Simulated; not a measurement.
Ti2N:
```
CELL_PARAMETERS angstrom
     -2.06412     2.06412     4.42750
      2.06412    -2.06412     4.42750
      2.06412     2.06412    -4.42750
ATOMIC_POSITIONS crystal
  Ti 0.26887 0.26887 0.00000
  Ti 0.01887 0.51887 0.50000
  Ti 0.48113 0.98113 0.50000
  Ti 0.73113 0.73113 0.00000
  N  0.50000 0.50000 0.00000
  N  0.25000 0.75000 0.50000
```

Relaxed with r²SCAN. Special points in fractions of this cell's reciprocal vectors: Γ (0.000, 0.000, 0.000); X (0.000, 0.000, 0.500); P (0.250, 0.250, 0.250); N (0.000, 0.500, 0.000); M (0.500, 0.500, -0.500); S (0.304, 0.696, -0.304); S0 (-0.304, 0.304, 0.304); R (-0.109, 0.109, 0.500); G (0.500, 0.500, -0.109).

### Question
List the band energies nearest the Fermi level at these points for DFT-r²SCAN with PAW potentials.

### Answer
In eV from the Fermi level; about four levels below and three above (degenerate sets whole), none deeper than 8.9 eV; points with the same levels are listed once.

```tsv
k	below	above
Γ	-1.99 -1.75 -0.14 -0.14	0.31 0.60 1.46 1.46
X	-1.11 -1.11 -1.08 -1.08	0.47 0.47 0.50 0.50
P	-1.16 -1.16 -0.95 -0.95	0.44 0.44 0.53 0.53
N	-1.67 -1.03 -0.99 -0.95	0.60 1.26 1.36
M	-2.06 -2.06 -0.99 -0.99	1.79 1.79 2.21 2.21
S	-1.87 -1.42 -1.34 -0.74	0.73 0.75 1.83
R	-1.39 -1.39 -1.01 -1.01	0.11 0.11 0.85 0.85
```

Space group I4_1/amd (anti-anatase). The workflow started from an entry of the Crystallography Open Database (COD), which files this formula under 2 space groups. Whether it is the stable phase at ambient conditions was not checked. The r²SCAN relaxation kept the symmetry of its start; its stability against distortions is not shown here. The run is not spin-polarised.

Potentials: the later of the program's two PAW sets.
